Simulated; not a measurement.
**Property card for TeO2**

TeO$_{2}$:
```
CELL_PARAMETERS angstrom
      4.84474     0.00000     0.00000
      0.00000     4.84474     0.00000
      0.00000     0.00000     7.70328
ATOMIC_POSITIONS crystal
  Te 0.97008 0.97008 0.50000
  Te 0.52992 0.47008 0.75000
  Te 0.02992 0.02992 0.00000
  Te 0.47008 0.52992 0.25000
  O  0.73800 0.86113 0.31598
  O  0.63887 0.23800 0.56598
  O  0.26200 0.13887 0.81598
  O  0.36113 0.76200 0.06598
  O  0.23800 0.63887 0.43402
  O  0.13887 0.26200 0.18402
  O  0.76200 0.36113 0.93402
  O  0.86113 0.73800 0.68402
```

Space group P4_12_12 (No. 92); conventional cell a = 4.8447 Å, b = 4.8447 Å, c = 7.7033 Å, α = 90.00°, β = 90.00°, γ = 90.00°.

Method: r²SCAN (plane waves, PAW). The cell and atoms are relaxed at this level. Other levels are named where they apply.

**Cell and energy**

```yaml
volume_per_atom: 15.07 Å³
density: 5.86 g/cm³
Formation energy from the elements (no fitted shifts): -1.03 eV/atom
```

**Electronic structure**

```yaml
band_gap: 3.43 eV (indirect)
valence_band_maximum: on the Γ–X line, 69 % of the way from Γ
conduction_band_minimum: on the M–Γ line, 50 % of the way from M (4 equivalent valleys)
smallest_direct_gap_on_the_standard_path: 3.50 eV
electron_effective_mass: 0.81, 0.98, 1.3 mₑ (principal values)
hole_effective_mass: 1.2, 3.0, 6.9 mₑ (principal values)
HSE06 gap on the r²SCAN cell: 4.16 eV
Gap with spin–orbit coupling: 3.34 eV
```

**Mechanics**

```yaml
Bulk modulus (Birch–Murnaghan fit): 39.5 GPa
Pressure derivative B′: 7.8
```

**Charges**

```yaml
bader_charges: Te +2.47, O -1.24 e
```

The first step of the workflow began from a Materials Project structure, measured or hypothetical; the Crystallography Open Database files this formula in space group No. 92, but the cells were not matched. Whether it is the stable phase at ambient conditions was not checked. The cell was relaxed with r²SCAN under the symmetry of its start; whether a distortion lowers the energy is not shown. The references are the lowest solids computed at this level, not always the standard phases (solids in place of the gases). Scalar-relativistic: spin–orbit coupling is off unless named, which matters more the heavier the elements.

Potentials: the later of the program's two PAW sets.
